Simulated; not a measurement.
PaH2 in the ThH2-type structure

Method: The datasets are the program's generated set soft_2.

```
CELL_PARAMETERS angstrom
-2.01562 2.01562 2.07225
2.01562 -2.01562 2.07225
4.03125 4.03125 -4.14449
ATOMIC_POSITIONS crystal
Pa 0.00000 0.00000 0.00000
H 0.75000 0.25000 0.25000
H 0.25000 0.75000 0.25000
Pa 0.00000 0.00000 0.50000
H 0.75000 0.25000 0.75000
H 0.25000 0.75000 0.75000
```

The structure was built from a prototype; whether the compound forms in it isn't claimed.

Starting moments: Pa 0.05 μB on each such atom, all parallel.

The cell above (space group I4/mmm at a tolerance of 0.05 Å) comes from a relaxation within its symmetry on a finer mesh. All atoms were then moved at random (spread 0.15 Å) and the cell was relaxed without symmetry at fixed volume.

A non-hydrostatic stress of up to 0.4 GPa remains in this cell.

Task: Does the structure survive?

Result: It returns: the energy ends within 0.1 meV/atom of the undisturbed cell and space group I4/mmm is found again (tolerance 0.05 Å). The test covers only distortions that fit this cell.

Spin–orbit coupling, which matters for such heavy elements, is left out. The starting moments died out; a magnetic state reached from other starts isn't excluded. The k-mesh is coarse, so small energy differences aren't converged.

Time and hardware: of two of the runs behind this (inputs of 6 atoms), the shorter took 19 s of wall time and the longer 4.9 min, on 2 threads of Arm Neoverse V2. Launch command: `dft run input.yaml --threads 2 --pin off --max-ram 3072MiB --backend cpu --events-out ev --progress --plain --runs-dir out`. The hosts were shared, and the program was a development build.
